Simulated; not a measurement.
# Structure search for Ti2SeS

Computed with an electronic-structure code, DFT PBE, scalar-relativistic, plane waves, PAW. Settings: cutoff 420 eV, Γ-centred meshes spaced at most about 0.3 Å⁻¹, and about 0.25 Å⁻¹ or finer for metals (2π included), Gaussian smearing. Spin is collinear in cells that carry moments; the others ran without spin or lost their moments.

Energies over the elements count from the elements' standard structures at the same level, with no fitted energy shifts.

Temperature and zero-point effects are left out. Only the structures computed here compete, so a lower one can exist. The reference forms of S and Se are held partly by dispersion forces, which this level lacks. The magnetic state reached may not be the lowest.

Invented guesses were relaxed alike, and ends that match in structure, energy and magnetic state were merged. ΔE counts from the first row. Coordination counts S or Se atoms around Ti (for each partner element, those within 1.25 times its shortest distance or 1.15 times the sum of covalent radii, where it is the nearest in units of that sum or under 1.3; a plus sign parts groups by distance over the sum of covalent radii). The ends were matched against large subsets of the Crystallography Open Database and the Materials Project, so a missing match doesn't prove that a structure is unreported.

```csv
#,reached from,type and space group,atoms,Å³/atom,coordination,ΔE (meV/atom),gap on mesh (eV),moments,in databases
1,a cell proposed by chemical analogy,P-6m2 (No. 187),4,16.0,Ti 6,0,0.00,none,no match
2,a cell proposed by chemical analogy,Pmn2_1 (No. 31),8,16.4,Ti 6,45,0.00,none,no match
3,a cell proposed by chemical analogy,P6_3/mmc (No. 194),8,16.5,Ti 6,94,0.00,none,no match
4,a cell proposed by chemical analogy,R-3m (No. 166),4,16.7,Ti 6,160,0.00,none,no match
5,Er2AlCu type (P4/mmm),P4/mmm (No. 123),4,15.3,Ti 8,343,0.00,none,no match
6,random cell,P4/mmm (No. 123),4,17.5,Ti 2+4,431,0.00,none,no match
7,In2AsP type (P-4m2),P-4m2 (No. 115),4,22.3,Ti 4,501,0.00,"parallel, 0.7 μB",no match
8,NaLi2N type (P6/mmm),P6/mmm (No. 191),4,23.1,Ti 3,1883,0.00,none,no match
```

The lowest: Space group P-6m2 (No. 187), hexagonal, a = 3.342 Å, c = 6.627 Å. Around Ti lie 3 S at 2.49 Å and 3 Se at 2.60 Å; Se has 6 Ti at 2.60 Å; S is surrounded by 6 Ti at 2.49 Å. Its energy over the elements is −1.31 eV/atom. Whether it is stable depends on the other phases of the system, which aren't compared here. An observed structure of this formula, if there is one, may be missing.

```cif
data_structure
_symmetry_space_group_name_H-M 'P-6m2'
_symmetry_Int_Tables_number 187
_cell_length_a 3.3422
_cell_length_b 3.3422
_cell_length_c 6.6270
_cell_angle_alpha 90.000
_cell_angle_beta 90.000
_cell_angle_gamma 120.000
_cell_volume 64.11
loop_
_atom_site_label
_atom_site_type_symbol
_atom_site_symmetry_multiplicity
_atom_site_Wyckoff_symbol
_atom_site_fract_x
_atom_site_fract_y
_atom_site_fract_z
_atom_site_occupancy
Ti1 Ti 2 i 0.66667 0.33333 0.23800 1
Se1 Se 1 b 0.00000 0.00000 0.50000 1
S1 S 1 a 0.00000 0.00000 0.00000 1
```

The second: Space group Pmn2_1 (No. 31), orthorhombic, a = 3.385 Å, b = 6.394 Å, c = 6.058 Å. Ti on its first site is surrounded by 3 S at 2.43–2.55 Å, 3 Se at 2.60–2.72 Å and 3 Ti at 2.97–3.09 Å; around Ti on its second site lie 2 S at 2.47 Å, 3 Se at 2.54–2.65 Å, 1 S at 2.65 Å and 3 Ti at 2.97–3.09 Å; Se has 6 Ti at 2.54–2.72 Å; S is surrounded by 6 Ti at 2.43–2.65 Å. Counting S or Se atoms around Ti, the first and the second both have Ti 6. Cells relaxed within their symmetry can be saddle points. Some types were kept out of the candidates beforehand, so the set may lack a known form.
